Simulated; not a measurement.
ZnSnN$_{2}$:
```cif
data_N6Sn3Zn3
_chemical_formula_sum 'Zn3 Sn3 N6'
_space_group_name_H-M_alt 'R-3m :H'
_space_group_IT_number 166
_space_group_name_Hall '-R 3 2"'
_cell_length_a 3.16740
_cell_length_b 3.16740
_cell_length_c 15.45055
_cell_angle_alpha 90.000
_cell_angle_beta 90.000
_cell_angle_gamma 120.000
loop_
_atom_site_label
_atom_site_type_symbol
_atom_site_symmetry_multiplicity
_atom_site_Wyckoff_symbol
_atom_site_fract_x
_atom_site_fract_y
_atom_site_fract_z
_atom_site_occupancy
Zn1 Zn 3 a 0.00000 0.00000 0.00000 1
Sn1 Sn 3 b 0.00000 0.00000 0.50000 1
N1 N 6 c 0.00000 0.00000 0.24645 1
```
(The calculation used a cell of 4 atoms; values per cell refer to that cell.)

Relaxed at zero pressure with r²SCAN in a plane-wave PAW code.

### Question
The volume is raised by 6 % and shape and atoms relax at that volume. What pressure results, and how do the axes share the change?

### Answer
-9.6 GPa; a 1.8 %, b 1.8 %, c 2.3 %; the energy rises by 21 meV/atom.

### Question
The gap sampled on the k-mesh is 1.19 eV before. And after?

### Answer
0.73 eV.

### Question
Give the new structure.

### Answer

Space group R-3m, hexagonal axes (No. 166); a = b = 3.2239 Å, c = 15.8086 Å, α = β = 90.00°, γ = 120.00°

```json
[
 {"atom": "Zn", "site": "3a", "symmetry": "-3m", "x": "0.0000", "y": "0.0000", "z": "0.0000"},
 {"atom": "Sn", "site": "3b", "symmetry": "-3m", "x": "0.0000", "y": "0.0000", "z": "0.5000"},
 {"atom": "N", "site": "6c", "symmetry": "3m", "x": "0.0000", "y": "0.0000", "z": "0.2452"}
]
```

The phase is kept; no other phase was compared at this pressure.

The start of the workflow was typed in or built on a structure type; neither database checked (COD, Materials Project) lists it. Its standing as an ambient phase is unchecked. Symmetry was held in the r²SCAN relaxation; its stability against distortions is not shown here. Its formation energy is positive at this level, so the cell may be metastable or incomplete. Spin–orbit coupling is left out wherever it is not named.

Potentials: the later of the program's two PAW sets.
